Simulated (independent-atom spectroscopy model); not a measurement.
## X-ray reflectivity of Nb₂O₅ / GaN

Simulated: specular X-ray reflectivity by Parratt recursion with Névot-Croce roughness and Henke factors; no beam divergence or background; θ is the grazing angle of incidence, not 2θ. Photon energy 8047.8 eV; layers from the top.

```tsv
layer	density (g/cm³)	thickness (nm)	roughness of its top (nm)
Nb₂O₅	4.39	13.7	0.93
GaN	6.15	substrate	0.84
```

(θ (°), log₁₀ R): (0.100, -0.01), (0.150, -0.02), (0.200, -0.03), (0.250, -0.06), (0.300, -0.14), (0.350, -1.51), (0.400, -1.22), (0.450, -1.53), (0.500, -2.09), (0.550, -2.82), (0.600, -2.78), (0.650, -2.61), (0.700, -2.69), (0.750, -2.96), (0.800, -3.45), (0.850, -3.98), (0.900, -3.85), (0.950, -3.69), (1.000, -3.73), (1.050, -3.97), (1.100, -4.42), (1.150, -5.01), (1.200, -4.94), (1.250, -4.72), (1.300, -4.71), (1.350, -4.91), (1.400, -5.31), (1.450, -5.97), (1.500, -6.15), (1.550, -5.81), (1.600, -5.74), (1.650, -5.88), (1.700, -6.22), (1.750, -6.86), (1.800, -7.53), (1.850, -7.04), (1.900, -6.85), (1.950, -6.93), (2.000, -7.21), (2.050, -7.76), (2.100, -8.89), (2.150, -8.46), (2.200, -8.09), (2.250, -8.08), (2.300, -8.30), (2.350, -8.75)

The reflectivity stays below one half from 0.35° on. Away from its ends the grid shows 7 minima deeper than 0.02 in log₁₀ R, and log₁₀ R is -8.8 at 2.35°.
